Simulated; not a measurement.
Consider the following.

TeMo:
Space group Pm-3m (No. 221); a = b = c = 3.3218 Å, α = β = γ = 90.00°

```
atom  site  symmetry       x       y       z
----  ----  --------  ------  ------  ------
Mo      1a      m-3m  0.0000  0.0000  0.0000
Te      1b      m-3m  0.5000  0.5000  0.5000
```

This is the r²SCAN-relaxed structure.

Problem. All from r²SCAN (plane waves, PAW), unless another level is named. Predict the Poisson's ratio.

Solution. 0.23.

Problem. Predict the elastic constants (relaxed ions, GPa).

Solution. C11 = 328, C12 = 80.4, C44 = 98.0.

The start of the workflow was typed in or built on a structure type; neither database checked (COD, Materials Project) lists it. Whether it is the stable phase at ambient conditions was not checked. The cell was relaxed with r²SCAN under the symmetry of its start; whether a distortion lowers the energy is not shown. No spin polarisation was allowed. Its formation energy is positive at this level, so the cell may be metastable or incomplete. As this level gives no gap, shear constants depend on the k-mesh and smearing (Fermi–Dirac, 0.1 eV here). Spin–orbit coupling is left out wherever it is not named.

Potentials: the earlier of the program's two PAW sets. The files were generated under PBE; for other functionals the program regenerates the frozen cores, and for LDA and PBEsol the local potential too.
